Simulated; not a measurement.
The relaxed structure here is a generated cell of TaSi2: the first start was made by placing the elements on the sites of a structure type, and the end was not matched to a known phase here, so it may be hypothetical. Known forms of TaSi2 include space group No. 181.

One stationary structure of TaSi$_{2}$. Space group Pnma (No. 62). These are r2SCAN (plane waves to 500 eV, PAW, scalar-relativistic) values and carry that method's errors.

```xyz
12
Lattice="4.8190 0.0000 0.0000 0.0000 4.4394 0.0000 0.0000 0.0000 8.1877" Properties=species:S:1:pos:R:3 pbc="T T T"
Si     3.1151     1.1099     6.5225
Si     0.7056     1.1099     5.7591
Si     1.7039     3.3296     1.6652
Si     4.1134     3.3296     2.4286
Si     0.6361     1.1099     0.1705
Si     3.0456     1.1099     3.9234
Si     4.1829     3.3296     8.0173
Si     1.7734     3.3296     4.2644
Ta     3.0282     1.1099     1.0725
Ta     0.6187     1.1099     3.0213
Ta     1.7908     3.3296     7.1152
Ta     4.2003     3.3296     5.1664
```

```json
{
  "volume_per_atom": "14.60 Å³",
  "band_gap": "no gap (metallic)",
  "Density of states at the Fermi level": "about 0.28 states/eV/atom (0.05 eV Fermi–Dirac broadening, 8×9×5 k-mesh)",
  "shortest_distances": "Si–Si 2.53 Å; Si–Ta 2.56 Å; Ta–Ta 3.10 Å",
  "k-mesh": "8×9×5"
}
```

Band energies at high-symmetry points (eV from the Fermi level; labels of this space group; no spin-orbit coupling), from −5 eV up to 2.5 eV:

```json
[
 {"point": "Γ", "energies": "-4.97 -4.44 -4.27 -4.07 -3.61 -3.42 -3.22 -2.44 -2.28 -2.14 -1.85 -1.83 -0.81 -0.76 -0.38 -0.34 1.08 1.31 1.45 2.14"},
 {"point": "X", "energies": "-4.50 -4.50 -4.15 -4.15 -4.05 -4.05 -3.48 -3.48 -1.91 -1.91 -1.37 -1.37 -0.91 -0.91 -0.52 -0.52 0.48 0.48 1.60 1.60 2.28 2.28"},
 {"point": "S", "energies": "-3.18 -3.18 -3.18 -3.18 -2.24 -2.24 -2.24 -2.24 -1.06 -1.06 -1.06 -1.06 -0.25 -0.25 -0.25 -0.25 1.94 1.94 1.94 1.94"},
 {"point": "Y", "energies": "-5.00 -5.00 -4.30 -4.30 -4.12 -4.12 -2.72 -2.72 -2.45 -2.45 -2.16 -2.16 -1.65 -1.65 -0.97 -0.97 2.13 2.13 2.14 2.14"},
 {"point": "Z", "energies": "-3.73 -3.73 -3.60 -3.60 -2.92 -2.92 -2.85 -2.85 -2.35 -2.35 -2.08 -2.08 -0.85 -0.85 0.57 0.57 1.32 1.32 2.24 2.24"},
 {"point": "U", "energies": "-4.22 -4.22 -4.12 -4.12 -3.51 -3.51 -2.42 -2.42 -2.17 -2.17 -1.25 -1.25 -0.79 -0.79 -0.78 -0.78 -0.43 -0.43 1.40 1.40 1.92 1.92 2.01 2.01"},
 {"point": "R", "energies": "-4.55 -4.55 -4.55 -4.55 -1.68 -1.68 -1.68 -1.68 -0.97 -0.97 -0.97 -0.97 -0.16 -0.16 -0.16 -0.16 1.32 1.32 1.32 1.32"},
 {"point": "T", "energies": "-4.11 -4.11 -3.75 -3.75 -2.59 -2.59 -2.49 -2.49 -2.15 -2.15 -1.98 -1.98 -0.38 -0.38 0.41 0.41"}
]
```

No spin polarisation in the result.

The run could not lose the symmetry of its start: the end is stationary, and may be a saddle point rather than a minimum.
